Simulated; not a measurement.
GaP (zinc blende, F-43m) at seven volumes, plane-wave PAW r²SCAN, scaled uniformly. One row is withheld.

```json
[
 {"V (Å³/atom)": "18.428", "P (GPa)": "10.16", "gap on the k-mesh (eV)": "1.66"},
 {"V (Å³/atom)": "19.035", "P (GPa)": "6.22", "gap on the k-mesh (eV)": "1.73"},
 {"V (Å³/atom)": "19.643", "P (GPa)": "?", "gap on the k-mesh (eV)": "?"},
 {"V (Å³/atom)": "20.250", "P (GPa)": "0.00", "gap on the k-mesh (eV)": "1.85"},
 {"V (Å³/atom)": "20.858", "P (GPa)": "-2.43", "gap on the k-mesh (eV)": "1.90"},
 {"V (Å³/atom)": "21.465", "P (GPa)": "-4.50", "gap on the k-mesh (eV)": "1.85"},
 {"V (Å³/atom)": "22.073", "P (GPa)": "-6.24", "gap on the k-mesh (eV)": "1.61"}
]
```

Q: Fit the shown pressures and predict the withheld one.

A: P = (3/2)B₀(x^(7/2) − x^(5/2))[1 + (3/4)(B′ − 4)(x − 1)] with x = (V₀/V)^(2/3). Least squares on the six rows gives V₀ = 20.250 Å³/atom, B₀ = 87.6 GPa, B′ = 4.40. At V = 19.643, x = 1.0205 and P = 2.85 GPa. The run itself gave 2.86 GPa.

Q: Do the same for the gap.

A: A parabola in y = ln(V/V₀) gives E_g = 1.89 + (0.0)y + (-30)y² eV; at y = -0.0304 that is 1.86 eV. The run gave 1.80 eV, so one smooth curve does not hold; the edges may move to other bands or points.

Symmetry was held in the r²SCAN relaxation; phonons on a q-mesh show no instability. Scalar-relativistic: spin–orbit coupling is off unless named, which matters more the heavier the elements.

Potentials: the later of the program's two PAW sets.
